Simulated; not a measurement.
Input file for the program:

Input:
```yaml
crystal:
  lattice:
    - [5.4331507908, 0.0, 0.0]
    - [0.0, 6.2009915128, 0.0]
    - [0.0, 0.0, 3.0009431318]
  atoms:
    - { symbol: As, position: [0.3292051493, 0.8667826719, 0.5] }
    - { symbol: As, position: [0.6707948507, 0.1332173281, 0.5] }
    - { symbol: As, position: [0.8292051493, 0.6332173281, 0.0] }
    - { symbol: As, position: [0.1707948507, 0.3667826719, 0.0] }
    - { symbol: Ru, position: [0.5, 0.5, 0.5] }
    - { symbol: Ru, position: [0.0, 0.0, 0.0] }
kpoints:
  mp_grid: { grid: [5, 5, 9] }
  band_path:
    path:
      - [[0.0, 0.0, 0.0], [0.5, 0.0, 0.0], [0.5, 0.5, 0.0], [0.0, 0.5, 0.0], [0.0, 0.0, 0.0], [0.0, 0.0, 0.5], [0.5, 0.0, 0.5], [0.5, 0.5, 0.5], [0.0, 0.5, 0.5], [0.0, 0.0, 0.5]]  # Γ-X-S-Y-Γ-Z-U-R-T-Z
      - [[0.5, 0.0, 0.0], [0.5, 0.0, 0.5]]  # X-U
      - [[0.0, 0.5, 0.0], [0.0, 0.5, 0.5]]  # Y-T
      - [[0.5, 0.5, 0.0], [0.5, 0.5, 0.5]]  # S-R
      - [VBM, CBM]
    npoints: 9
hamiltonian:
  xc: r2scan
  pseudopotentials: { paw: { folder: ./paw }, kind: paw }
scf:
  n_extra_bands: 12
  convergence: { dr2_threshold: 0.0000000001 }
  occupations: { method: fixed }
checkpoint: { write: static.run }
output:
  forces: true
  stress: true
  eigenvalues: true
  cutoff_correction: 700 eV
  dos:
    e_range: [-15.0, 12.0]
    de: 0.05
    nscf_kmesh: { grid: [8, 7, 14] }
    projected: { site_lists: { cell: [As, Ru] } }
```

Output (shortened):

```
Pseudopotential: As, paw, valence charge 15
Pseudopotential: Ru, paw, valence charge 16
Functional definition: r2SCAN
Crystal: 6 atoms, lattice volume = 101.105 Å³
Basis set: ecut = 500 eV, 2575 PW (Γ), exchange–correlation on 160×192×96 points (64 copies of the dense FFT grid, shifted against one another)
Bands: 58, of which v1, the nominal top of the filled ones, is band 46 counted from 1 (45 counted from 0)
Symmetry: 8 space group operations
Space group: Pnnm (ITA 58), of the structure as read, at distance tolerance 4.7e-5 Å
k-points: 45 of 225
SCF iter   1: F=—  HF=-31242.925392 eV  |F-HF|=—  |Δ(HF+E_count)|=         —  Δρ=7.18e-2  dr2=4.59e0  dr2_τ=1.63e-1  ethr=3.10e-3  ⟨swp⟩=4.2  Hψ=7718  notcnv=0  defer=392
preconditioner: auto → Resta (q_TF=auto, 2.686 Å⁻¹)
SCF iter   2: F=—  HF=-31242.617792 eV  |F-HF|=—  |Δ(HF+E_count)|=   3.08e-1  Δρ=3.21e-2  dr2=1.15e0  dr2_τ=2.37e-1  ethr=3.10e-3  ⟨swp⟩=2.0  Hψ=5200  notcnv=0  defer=347
SCF iter   3: F=—  HF=-31242.541480 eV  |F-HF|=—  |Δ(HF+E_count)|=   7.63e-2  Δρ=2.06e-2  dr2=2.90e-1  dr2_τ=9.74e-3  ethr=1.25e-3  ⟨swp⟩=2.0  Hψ=2656  notcnv=0  defer=447
SCF iter   4: F=—  HF=-31242.571514 eV  |F-HF|=—  |Δ(HF+E_count)|=   3.00e-2  Δρ=4.01e-3  dr2=1.37e-2  dr2_τ=3.61e-4  ethr=3.15e-4  ⟨swp⟩=2.8  Hψ=4767  notcnv=0  defer=445
SCF iter   5: F=—  HF=-31242.573047 eV  |F-HF|=—  |Δ(HF+E_count)|=   1.53e-3  Δρ=1.16e-3  dr2=1.23e-3  dr2_τ=2.59e-5  ethr=1.49e-5  ⟨swp⟩=2.0  Hψ=4347  notcnv=0  defer=450
SCF iter   6: F=—  HF=-31242.573483 eV  |F-HF|=—  |Δ(HF+E_count)|=   4.36e-4  Δρ=3.19e-4  dr2=1.46e-4  dr2_τ=6.27e-6  ethr=1.34e-6  ⟨swp⟩=2.0  Hψ=4221  notcnv=0  defer=450
SCF iter   7: F=—  HF=-31242.573512 eV  |F-HF|=—  |Δ(HF+E_count)|=   2.87e-5  Δρ=9.81e-5  dr2=7.78e-6  dr2_τ=4.05e-7  ethr=1.58e-7  ⟨swp⟩=2.0  Hψ=3270  notcnv=0  defer=422
SCF iter   8: F=—  HF=-31242.573515 eV  |F-HF|=—  |Δ(HF+E_count)|=   3.71e-6  Δρ=1.45e-5  dr2=2.32e-7  dr2_τ=8.88e-9  ethr=8.45e-9  ⟨swp⟩=3.0  Hψ=4302  notcnv=0  defer=190
SCF iter  11: F=-31242.573515 eV  HF=-31242.573515 eV  |F-HF|=1.46e-11  |Δ(HF+E_count)|=  3.24e-10  Δρ=2.34e-7  dr2=4.77e-11  dr2_τ=2.97e-12  ethr=1.00e-12  ⟨swp⟩=12.0  Hψ=13713  notcnv=0
SCF 1 converged in 11 iterations: F = -31242.573515 eV  dr2 = 4.77e-11
NSCF: frozen V_eff on 64 k-points
NSCF: frozen V_eff on 64 k-points
NSCF: frozen V_eff on 64 k-points
NSCF: frozen V_eff on 64 k-points
NSCF: frozen V_eff on 38 k-points
NSCF: frozen V_eff on 48 k-points
NSCF: frozen V_eff on 25 k-points
NSCF: frozen V_eff on 14 k-points
NSCF: frozen V_eff on 22 k-points
NSCF: frozen V_eff on 6 k-points
NSCF: frozen V_eff on 22 k-points
NSCF: frozen V_eff on 14 k-points
NSCF: frozen V_eff on 11 k-points
NSCF: frozen V_eff on 122 k-points
NSCF: frozen V_eff on 160 k-points
SCF converged after 11 iterations
Free energy (F): -31242.573515 eV
Harris-Foulkes:  -31242.573515 eV  (|F-HF|=1.46e-11)
Internal energy: -31242.573515 eV  (E = F + TS)
E sigma→0 (E₀):  -31242.573515 eV
Estimated correction to a cutoff of 700 eV: -0.005465 eV
Fermi energy:    14.138462 eV
--- Per-component energies (eV) ---
  E_band       = -1117.732738
  E_kinetic    = 1316.607548
  E_local      = -10037.730936  (includes V_loc(G=0)·N_el)
  E_nonlocal   = -742.048158
  E_hartree    = 5091.118378
  E_xc         = -594.608127
  E_vxc        = -797.157398  (∫ρ·V_xc dr)
  E_paw        = -15143.281913  (= ΣΔE_a)
  E_vpaw       = -1091.053234  (= ΣTr[D̂ρ^β])
  E_aug_tail   = 0.001267  (compensation charges beyond the density's cutoff)
  E_vtau       = 51.411401  (kinetic-family band-sum trace: ∫τ·v_τ [+ j·A + Jᵃ·Aᵃ] dr)
  E_ewald      = -11126.180092
  E_core_change = -6.451482  (= ΣΔE_core)
  E_smearing   =  0.000000  (= −TS)
  E_closure    =  0.000000  (closes the sum)
  Σ components = -31242.573515   (vs F -31242.573515, Δ=0.00e0)
  [band-id]    e_kinetic+e_local+e_nonlocal+2·e_hartree+e_vxc+e_vpaw+e_augmentation_tail+e_vtau = -1117.732754   (vs E_band -1117.732738, Δ=-1.59e-5)
--- Forces (eV/Å), atoms counted from 1 ---
  atom   1  As     0.00024889     0.00076223     0.00000000
  atom   2  As    -0.00024889    -0.00076223     0.00000000
  atom   3  As     0.00024889    -0.00076223     0.00000000
  atom   4  As    -0.00024889     0.00076223     0.00000000
  atom   5  Ru     0.00000000     0.00000000     0.00000000
  atom   6  Ru     0.00000000     0.00000000     0.00000000
  max |Σ_I F_I| component: 2.17e-19 eV/Å
--- Stress (GPa, compression-positive) ---
        0.013647       0.000000       0.000000
        0.000000      -0.006444       0.000000
        0.000000       0.000000      -0.011390
  P = ⅓ Tr σ = -0.0014 GPa (-0.014 kbar)
--- Band table (eV; the first three rows and the last of 45) ---
  k-point 0: bands = ["-59.9908", "-59.9906", "-29.3469", "-29.3468", "-29.2638", "-29.2629", "-29.0709", "-29.0708", "-21.9682", "-21.9661", "-21.9211", "-21.9164", "-21.9032", "-21.9025", "-21.8881", "-21.8847", "-21.8420", "-21.8389", "-21.8336", …
  k-point 1: bands = ["-59.9889", "-59.9887", "-29.3441", "-29.3440", "-29.2884", "-29.2875", "-29.0686", "-29.0685", "-21.9649", "-21.9628", "-21.9226", "-21.9182", "-21.8989", "-21.8982", "-21.8884", "-21.8854", "-21.8424", "-21.8397", "-21.8354", …
  k-point 2: bands = ["-59.9841", "-59.9839", "-29.3503", "-29.3495", "-29.3370", "-29.3369", "-29.0626", "-29.0626", "-21.9565", "-21.9548", "-21.9263", "-21.9227", "-21.8894", "-21.8879", "-21.8872", "-21.8871", "-21.8431", "-21.8415", "-21.8400", …
  k-point 44: bands = ["-59.9750", "-59.9750", "-29.4649", "-29.4649", "-29.3237", "-29.3237", "-29.0515", "-29.0515", "-21.9416", "-21.9415", "-21.9292", "-21.9291", "-21.8951", "-21.8950", "-21.8680", "-21.8679", "-21.8504", "-21.8502", "-21.8405", …
```

Cost: about 5 core-minutes (a rough figure) on shared cores.

The first step of the workflow began from a Materials Project structure, measured or hypothetical; the Crystallography Open Database files this formula in space group No. 58, but the cells were not matched. Its standing as an ambient phase is unchecked. Symmetry was held in the r²SCAN relaxation; its stability against distortions is not shown here. No spin polarisation was allowed. Scalar-relativistic: spin–orbit coupling is off unless named, which matters more the heavier the elements.

Potentials: the earlier of the program's two PAW sets. The files were generated under PBE; for other functionals the program regenerates the frozen cores, and for LDA and PBEsol the local potential too.

The program is a plane-wave DFT code.
